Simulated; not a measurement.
## Polymorphs and borrowed structures of LuCuSe2

LuCuSe2 was placed in 6 structures, taken from a database of computed structures, borrowed from other compounds or built from prototypes, and relaxed with PBEsol and then r2SCAN+rVV10 in a plane-wave code, symmetry kept. Energies are static, from a final single point; gaps are the least over its mesh and special points. Computed values for non-magnetic cells; some structures come from databases, others from prototypes and may be hypothetical.

```json
{"start": "ZnSiP2 type (No. 122)", "ends in": "I-42d", "volume (Å³/atom)": "25.33", "energy, r2SCAN+rVV10 (meV/atom)": "220", "gap, r2SCAN+rVV10 (eV)": "1.57", "shaken (PBEsol)": "returns (8 atoms)"}
{"start": "LiGaO2 type (No. 166)", "ends in": "R-3m", "volume (Å³/atom)": "20.55", "energy, r2SCAN+rVV10 (meV/atom)": "131", "gap, r2SCAN+rVV10 (eV)": "1.22", "shaken (PBEsol)": "not tested"}
{"start": "MgZrN2 type (No. 141)", "ends in": "I4_1/amd", "volume (Å³/atom)": "20.78", "energy, r2SCAN+rVV10 (meV/atom)": "148", "gap, r2SCAN+rVV10 (eV)": "0.58", "shaken (PBEsol)": "falls 88 meV"}
{"start": "database cell P3m1 (4 atoms)", "ends in": "P3m1", "volume (Å³/atom)": "21.89", "energy, r2SCAN+rVV10 (meV/atom)": "0", "gap, r2SCAN+rVV10 (eV)": "1.37", "shaken (PBEsol)": "returns (8 atoms)"}
{"start": "AlCuO2 type (No. 166)", "ends in": "R-3m", "volume (Å³/atom)": "26.92", "energy, r2SCAN+rVV10 (meV/atom)": "144", "gap, r2SCAN+rVV10 (eV)": "1.73", "shaken (PBEsol)": "returns (8 atoms)"}
{"start": "GaCuS2 type (No. 122)", "ends in": "I-42d", "volume (Å³/atom)": "25.33", "energy, r2SCAN+rVV10 (meV/atom)": "220", "gap, r2SCAN+rVV10 (eV)": "1.57", "shaken (PBEsol)": "returns (8 atoms)"}
```
Energies count from the lowest cell; the last column tells what a randomly displaced small cell does when relaxed without symmetry, which tests only the distortions that fit it.

Of the symmetric cells the lowest is the one started from database cell P3m1 (4 atoms), which ends in P3m1 (No. 156), 131 meV an atom below the next (LiGaO2 type (No. 166)). Other structures, not tried here, could lie lower.

The start from GaCuS2 type (No. 122) relaxes into the same structure as ZnSiP2 type (No. 122). The falls are PBEsol's, in meV an atom on the shaken cell's own mesh; a cell that falls isn't a minimum, and its place in the table may change once it distorts.

The cells in order of energy (the first three):
- database cell P3m1 (4 atoms): P3m1, 21.89 Å³ an atom. Lu is surrounded by 6 Se at 2.74–2.86 Å; Cu is surrounded by 4 Se at 2.40–2.43 Å; Se is surrounded by 3 Cu at 2.43 Å and 3 Lu at 2.86 Å; Se is surrounded by 1 Cu at 2.40 Å and 3 Lu at 2.74 Å.
- LiGaO2 type (No. 166): R-3m, 20.55 Å³ an atom. Around Lu lie 6 Se at 2.79 Å; around Cu lie 6 Se at 2.69 Å; around Se lie 3 Cu at 2.69 Å and 3 Lu at 2.79 Å.
- AlCuO2 type (No. 166): R-3m, 26.92 Å³ an atom. Lu has 6 Se at 2.79 Å; Cu has 2 Se at 2.23 Å; Se has 1 Cu at 2.23 Å and 3 Lu at 2.79 Å.

The lowest symmetric cell:
```yaml
crystal:
  lattice:
    - [3.99747, 0.00000, 0.00000]
    - [-1.99873, 3.46191, 0.00000]
    - [0.00000, 0.00000, 6.32648]
  atoms:
    - { symbol: Lu, position: [0.00000, 0.00000, 0.79979] }
    - { symbol: Cu, position: [0.66667, 0.33333, 0.18573] }
    - { symbol: Se, position: [0.33333, 0.66667, 0.06807] }
    - { symbol: Se, position: [0.66667, 0.33333, 0.56560] }
```

The runs are scalar-relativistic, without spin-orbit coupling.

Wall-clock times with 4 to 8 atoms in the input: r2SCAN+rVV10 single point (6 runs), 30 s to 2.2 min each; r2SCAN+rVV10 relaxation (6 runs), 1.8 to 5.5 min each; PBEsol relaxation (11 runs), 28 s to 14 min each. They ran on 2 to 4 threads of various Arm Neoverse and Intel Xeon processors. Launch command of the longest: `dft run input.yaml --threads 2 --pin off --max-ram 2211MiB --backend cpu --events-out ev --progress --plain --runs-dir out`. This isn't a like-for-like benchmark. The hosts were shared, so the times are rough. The program was a development build.
